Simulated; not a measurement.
**How far is this HfS5 from the hull?**

Method: DFT PBE, scalar-relativistic, plane waves, PAW. Settings: cutoff 420 eV, Γ-centred meshes spaced at most about 0.3 Å⁻¹, and about 0.25 Å⁻¹ or finer for metals (2π included), Gaussian smearing. No spin polarisation.

Formation energies are uncorrected and refer to the elements' standard structures at the same level.

These are static total energies at zero pressure. Weakly bound directions are ill-defined at this level, which has no dispersion term (HfS5 P6/mmm, HfS3 P2_1/m). Spin–orbit coupling, which can matter for Hf, is left out. The reference form of S is held partly by dispersion forces, which this level lacks.

The competitors are the elements and 4 reference phases of this chemical system (from databases or known types: Hf2S, HfS, HfS2, HfS3), relaxed at the same level; other known phases may be missing.

The candidate was reached from: CaPd5 type (P6/mmm).

```
CELL_PARAMETERS angstrom
4.64153 0.00000 0.00000
-2.32077 4.01968 0.00000
0.00000 0.00000 7.00102
ATOMIC_POSITIONS crystal
Hf 0.00000 0.00000 0.00000
S 0.50000 0.00000 0.50000
S 0.50000 0.50000 0.50000
S 0.00000 0.50000 0.50000
S 0.33333 0.66667 0.00000
S 0.66667 0.33333 0.00000
```

The lowest competing mixture at this composition:

```json
{"phase": "S", "space group": "-", "source": "element", "share of atoms": "0.3333", "ΔE_f (eV/atom)": "-0.0011"}
{"phase": "HfS3", "space group": "P2_1/m (No. 11)", "source": "Materials Project", "share of atoms": "0.6667", "ΔE_f (eV/atom)": "-1.192"}
```

The lowest database cell of S (-0.0011) lies slightly below the reference, hence the non-zero entry.

Question: What are the hull's energy here, the candidate's formation energy and its margin?

Answer: The hull lies at -0.795 eV/atom, the weighted sum of the last column. The candidate has 0.198 eV/atom, which is 0.99 eV/atom above it. The candidate matches no cell in the subsets of the Crystallography Open Database and the Materials Project at hand. A phase this far over the hull is unlikely to be made. It holds S–S nets (shortest 2.32 Å).
